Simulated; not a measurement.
Li$_{3}$Sb:
```
CELL_PARAMETERS angstrom
      4.67884     0.00000     0.00000
     -2.33942     4.05200     0.00000
      0.00000     0.00000     8.32995
ATOMIC_POSITIONS crystal
  Li 0.33333 0.66667 0.91230
  Li 0.66667 0.33333 0.08770
  Li 0.66667 0.33333 0.41230
  Li 0.33333 0.66667 0.58770
  Li 0.00000 0.00000 0.25000
  Li 0.00000 0.00000 0.75000
  Sb 0.66667 0.33333 0.75000
  Sb 0.33333 0.66667 0.25000
```

Relaxed with r²SCAN. Special points in fractions of this cell's reciprocal vectors: Γ (0.000, 0.000, 0.000); M (0.500, 0.000, 0.000); K (0.333, 0.333, 0.000); A (0.000, 0.000, 0.500); L (0.500, 0.000, 0.500); H (0.333, 0.333, 0.500).

Problem. List the band energies nearest the valence-band maximum at these points for DFT-r²SCAN with PAW potentials.

Solution. In eV from the valence-band maximum; about four levels below and three above (degenerate sets whole), none deeper than 8.9 eV; points with the same levels are listed once.

```
k                          below                          above
-  -----------------------------  -----------------------------
Γ          -0.45 -0.45 0.00 0.00            2.38 3.41 3.50 3.50
M        -1.98 -1.74 -1.45 -0.91            2.10 2.48 3.60 3.60
K  -2.73 -2.73 -1.71 -1.55 -1.55                 0.86 4.98 4.98
A        -0.23 -0.23 -0.23 -0.23  3.43 3.43 3.44 3.44 3.44 3.44
L        -1.38 -1.38 -1.37 -1.37            1.85 1.85 3.69 3.69
H        -2.42 -2.42 -1.24 -1.24            2.55 2.55 3.45 3.45
```

Space group P6_3/mmc. The first step of the workflow began from a Materials Project structure, measured or hypothetical; the Crystallography Open Database files this formula in space group No. 194, but the cells were not matched. Its standing as an ambient phase is unchecked. Symmetry was held in the r²SCAN relaxation; whether a distortion lowers the energy is not shown. Spin–orbit coupling is left out wherever it is not named.

Potentials: the later of the program's two PAW sets.
